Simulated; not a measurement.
A generated cell, not matched to a known phase here, of Ag2S: Fm-3m (No. 225), cF12, anti-fluorite type; a = b = c = 6.0897 Å, α = β = γ = 90.00°; S 4a (0.000, 0.000, 0.000); Ag 8c (0.250, 0.250, 0.250). These are PBEsol (plane waves to 420 eV, PAW, scalar-relativistic) values and carry that method's errors. Element references, the lowest calculated here: Ag (Fm-3m), S (Fddd).

Total energies (eV/atom, σ → 0; comparable only within this code, potentials and settings):

```tsv
phase	E (eV/atom)
Ag2S (Fm-3m)	-5309.770
Ag (Fm-3m)	-7522.250
S (Fddd)	-884.892
```

Problem. What is the formation energy of this Fm-3m form of Ag2S from the elements?

Solution. E_f = -5309.770 − [2 × (-7522.250) + 1 × (-884.892)] / 3 = 0.03 eV/atom (0.1 eV per formula unit).

The positive value belongs to this hypothetical cell and does not mean that silver sulfide is unstable: its ambient phase is monoclinic acanthite, which was not calculated here.

No anion corrections, zero temperature, no zero-point energy. Values are rounded to 0.01 eV/atom. Not shown to be the ambient phase of their composition (a lower form may be missing, and a cell relaxed within its start's symmetry can be a saddle point): Ag2S (Fm-3m). The compounds carry no spin polarisation.
